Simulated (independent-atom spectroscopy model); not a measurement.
Calculated thin-foil intensities (RBEB ionisation, xraylib yields and rates) for an ideal detector. Only a fixed set of main lines is modelled (Kα, Kβ; from Sc Lℓ, Lη, Lα, Lβ1-4,6,15, Lγ1-3; from Gd Mα and Mβ, which are rough), and Siegbahn partners within 80 eV are merged at their weighted mean. Lines under 0.5 % are left out. Conditions: 60 keV beam, spectrum up to 20 keV.

Problem. Which composition gives this spectrum?

```csv
energy (keV),relative intensity
1.037,4.4
1.068,1.7
1.188,90.2
1.219,38.1
1.291,88.8
1.291,4.9
1.328,33.6
2.377,3.3
2.519,0.96
2.696,87.5
2.834,31.7
2.906,7.3
2.923,0.60
3.001,5.8
3.144,2.2
3.364,1.3
5.743,4.2
6.491,100.0
6.534,1.2
7.204,8.1
7.248,42.9
7.370,11.3
7.374,0.99
7.636,16.9
8.426,7.5
8.737,4.7
9.876,53.2
10.980,7.6
```

In this model the signal per atom, relative to the largest, is 1.00 for the peak at 1.188, 0.739 for the peak at 6.491, 0.970 for the peak at 2.696.

A. DyGeRh
B. Dy₃Ge₂Rh₂
C. Dy₄Ge₆Rh₇
D. Dy₂Ge₅Rh₃

Solution. B. Assignments: 1.037 Ge Lℓ, 1.068 Ge Lη, 1.188 Ge Lα1,2, 1.219 Ge Lβ1, 1.291 Dy Mα1,2, 1.291 Ge Lβ3,4, 1.328 Dy Mβ, 2.377 Rh Lℓ, 2.519 Rh Lη, 2.696 Rh Lα1,2, 2.834 Rh Lβ1, 2.906 Rh Lβ3,4, 2.923 Rh Lβ6, 3.001 Rh Lβ2,15, 3.144 Rh Lγ1, 3.364 Rh Lγ2,3, 5.743 Dy Lℓ, 6.491 Dy Lα1,2, 6.534 Dy Lη, 7.204 Dy Lβ4, 7.248 Dy Lβ1, 7.370 Dy Lβ3, 7.374 Dy Lβ6, 7.636 Dy Lβ2,15, 8.426 Dy Lγ1, 8.737 Dy Lγ2,3, 9.876 Ge Kα1,2, 10.980 Ge Kβ1,3. Intensity over signal per atom gives Ge 90.2/1.00 ≈ 90, Dy 100.0/0.739 ≈ 140, Rh 87.5/0.970 ≈ 90, in the ratio 2 : 3 : 2.
